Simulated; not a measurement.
Relaxed-ion elastic tensor of ZrRh (CsCl type, space group No. 221) in GPa (Voigt order), r²SCAN (plane waves, PAW); density 9.14 g/cm³, 17.63 Å³ per atom.

```
 189   168   168   0.0   0.0   0.0
 168   189   168   0.0   0.0   0.0
 168   168   189   0.0   0.0   0.0
 0.0   0.0   0.0  41.4   0.0   0.0
 0.0   0.0   0.0   0.0  41.4   0.0
 0.0   0.0   0.0   0.0   0.0  41.4
```

Question: Is the crystal mechanically stable?

Answer: Yes: the smallest eigenvalue of C is 21.0 GPa.

Question: Work out the Voigt, Reuss and Hill averages.

Answer: K_V = 175, K_R = 175, K_H = 175; G_V = 29.1, G_R = 19.0, G_H = 24.1 GPa.

Question: Give Young's modulus, Poisson's ratio, Pugh's ratio and the universal anisotropy index.

Answer: E = 9KG/(3K + G) = 69.0 GPa; ν = 0.43; K/G = 7.28 (ductile by the Pugh limit of 1.75); A_U = 5G_V/G_R + K_V/K_R − 6 = 2.63.

Question: Estimate the sound speeds and the Debye temperature.

Answer: v_l = √((K + 4G/3)/ρ) = 4760 m/s, v_t = √(G/ρ) = 1620 m/s, mean 1850 m/s; Θ = (h/k)(3n/4πV)^(1/3) v_m = 211 K.

Question: Give the Zener ratio and Young's modulus along [100], [110] and [111].

Answer: A = 2C44/(C11 − C12) = 3.94; 1/E = S11 − 2(S11 − S12 − S44/2)Γ with Γ = 0, 1/4, 1/3 gives 30.9, 68.5, 115 GPa.

Question: Solve the Christoffel equation for the three sound speeds along [100], [110], [111].

Answer: Eigenvalues of C_ijkl n_j n_l equal ρv². In km/s, slowest first: [100] 2.13, 2.13, 4.55; [110] 1.07, 2.13, 4.91; [111] 1.51, 1.51, 5.02.

Space group Pm-3m (CsCl type). The workflow started from an entry of the Crystallography Open Database (COD), which files this formula under 2 space groups. Whether it is the stable phase at ambient conditions was not checked. The r²SCAN relaxation kept the symmetry of its start; of distortions, only those at the zone centre were tested. No spin polarisation was allowed. As this level gives no gap, shear constants depend on the k-mesh and smearing (Fermi–Dirac, 0.1 eV here). On the denser mesh and wider smearing of the elastic run this cell carries a stress of 0.3 GPa.

Potentials: the later of the program's two PAW sets.
